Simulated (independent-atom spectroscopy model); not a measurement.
Simulated: angle-resolved photoelectron peak ratio of a uniform film on a substrate, with effective attenuation lengths from TPP-2M inelastic mean free paths (nominal band gaps) corrected for elastic scattering by the single-scattering albedo, Dirac-Hartree-Slater cross sections, magic-angle geometry in the dipole approximation. Angles are from the surface normal. Film B₄C (2.24 g/cm³) on MgO (3.58 g/cm³), photon energy 1253.6 eV, peaks B 1s (film) and O 1s (substrate).

Attenuation lengths: 2.51 nm for the film peak in the film, 1.82 nm for the substrate peak in the film and 1.59 nm in the substrate.

Question: The model is R = R∞·[1 − exp(−d/(L_f cos θ))]/exp(−d/(L_s cos θ)), with L_f and L_s the lengths of the film and substrate peaks in the film, and R∞ = 0.4941 the ratio of the two bulk signals. How thick is the film?

```csv
emission angle (°),film/substrate ratio
0,4.88
10,5.10
20,5.85
30,7.51
40,11.3
45,15.0
50,21.7
55,35.2
```

Answer: d = 4.5 nm. At normal emission 1 − exp(−d/L_f) = 0.833 and exp(−d/L_s) = 0.0843, which gives R ≈ 4.88.
